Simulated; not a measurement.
Phonons of a relaxed structure of BAs by density-functional perturbation theory (low response-accuracy setting, no LO–TO term) at Γ and zone-boundary points with q components 0 or ½ of the primitive reciprocal vectors. These are r2SCAN (plane waves to 500 eV, PAW, scalar-relativistic) values and carry that method's errors. Γ-centred k-mesh 12×12×12, Fermi–Dirac smearing 0.05 eV. The values are rounded to 5 cm⁻¹; in metals and narrow-gap cells they move by 10 % and more with mesh and smearing.

```xyz
2
Lattice="0.0000 2.3913 2.3913 2.3913 0.0000 2.3913 2.3913 2.3913 0.0000" Properties=species:S:1:pos:R:3 pbc="T T T"
B      2.3913     2.3913     2.3913
As     1.1956     1.1956     1.1956
```

Space group F-43m (No. 216), zinc blende type.

| q | wavenumbers (cm⁻¹; i marks imaginary) |
|---|---|
| Γ | 0 (×3), 695 (×3) |
| L (½, 0, 0) | 145 (×2), 315, 670 (×2), 705 |
| X (½, ½, 0) | 200 (×2), 325, 625 (×2), 740 |

No instability shows at these points (nothing beyond 15i cm⁻¹, the threshold used here). Other wavevectors were not sampled, so this does not prove stability.

No spin polarisation in the result.
